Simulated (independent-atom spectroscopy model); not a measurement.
X-ray reflectivity of ZnSe / Fe / SiC

Simulated: specular X-ray reflectivity by Parratt recursion with Névot-Croce roughness and Henke factors; no beam divergence or background; θ is the grazing angle of incidence, not 2θ. Photon energy 6930.3 eV; layers from the top.

| layer | density (g/cm³) | thickness (nm) | roughness of its top (nm) |
| --- | --- | --- | --- |
| ZnSe | 5.15 | 2.33 | 0.39 |
| Fe | 6.96 | 2.41 | 0.77 |
| SiC | 3.21 | substrate | 0.54 |

```
θ (°)  log₁₀ R
  0.1    -0.01
 0.15    -0.01
  0.2    -0.02
 0.25    -0.03
  0.3    -0.08
 0.35    -0.55
  0.4    -0.80
 0.45    -1.00
  0.5    -1.19
 0.55    -1.37
  0.6    -1.55
 0.65    -1.72
  0.7    -1.91
 0.75    -2.10
  0.8    -2.31
 0.85    -2.53
  0.9    -2.77
 0.95    -3.05
    1    -3.37
 1.05    -3.75
  1.1    -4.15
 1.15    -4.33
  1.2    -4.18
 1.25    -3.98
  1.3    -3.84
 1.35    -3.75
  1.4    -3.70
 1.45    -3.68
  1.5    -3.68
 1.55    -3.71
  1.6    -3.75
 1.65    -3.81
  1.7    -3.88
 1.75    -3.97
  1.8    -4.08
 1.85    -4.19
  1.9    -4.32
 1.95    -4.47
    2    -4.62
 2.05    -4.77
```

The reflectivity stays below one half from 0.35° on. Away from its ends the grid shows 1 minimum deeper than 0.02 in log₁₀ R, and log₁₀ R is -4.8 at 2.05°.
